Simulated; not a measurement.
The computed numbers are results of PBE, scalar-relativistic (no spin polarisation) in a plane-wave PAW code at 420 eV, Γ-centred 12×12×12 mesh, 0.05 eV Gaussian smearing. The datasets are the program's generated set soft_2.

A compound XH has these computed properties.

```
Space group                                           : Fm-3m (No. 225)
Conventional cell                                     : a = 5.179 Å, b = 5.179 Å, c = 5.179 Å, α = 90.00°, β = 90.00°, γ = 90.00°
Volume                                                : 17.36 Å³/atom
Band gap                                              : zero (metallic)
Density of states at the Fermi level                  : 0.74 states/(eV·atom)
Bader charges                                         : X 0.66; H -0.65 e
f electrons (orthogonalised atomic orbitals)          : X 0.59
Formation energy from the elements (0 K, uncorrected) : -0.25 eV/atom
Bulk modulus (Birch–Murnaghan)                        : 81 GPa
Pressure derivative B0′                               : 4.0
```

Sites: X on 4b, H on 4a.

Which element is X?
A. Ac
B. Ra
C. Pa
D. Th

D. X is Th, so the compound is ThH.

This is a trial structure made by placing the elements on a prototype's sites, so it needn't be the stable form.

Spin–orbit coupling, which matters for such heavy elements, is left out. The cell is a metal with an odd number of electrons, and spin polarisation wasn't tried.

Cost: 8 of the runs behind this (PBE single point; inputs of 2 atoms) took 1.4 to 10 s of wall time each (median 1.6 s), on 2 threads (processor not recorded). The program was a development build.
